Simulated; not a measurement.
# BaTe$_{2}$ (I4/mcm), zone-centre modes

All numbers below come from DFT PBE, scalar-relativistic, plane waves, PAW. Cutoff 420 eV, Γ-centred 8×8×8 k-points, Gaussian smearing of 0.05 eV. No spin polarisation.

Reference structure (relaxed at this level; it needn't be the usual structure):

```
CELL_PARAMETERS angstrom
-3.60994 3.60994 4.55473
3.60994 -3.60994 4.55473
3.60994 3.60994 -4.55473
ATOMIC_POSITIONS crystal
Ba 0.75000 0.75000 0.00000
Ba 0.25000 0.25000 0.00000
Te 0.36163 0.86163 0.22326
Te 0.86163 0.63837 0.50000
Te 0.63837 0.13837 0.77674
Te 0.13837 0.36163 0.50000
```

Harmonic modes by finite displacements of 0.02 Å, without the LO–TO term.

(1) At this geometry, is the structure stable against these modes?

(2) List the wavenumbers in cm⁻¹.

Answers

(1) No: 1 mode is unstable, the strongest at 24i cm⁻¹.

(2) 24i, 0, 0, 0, 44, 44, 55, 55, 64, 89, 95, 95, 97, 97, 98, 98, 160, 168.

Cost: 1 run of about 5.9 core-minutes, on Intel Xeon 6975P-C (Granite Rapids) (shared hosts).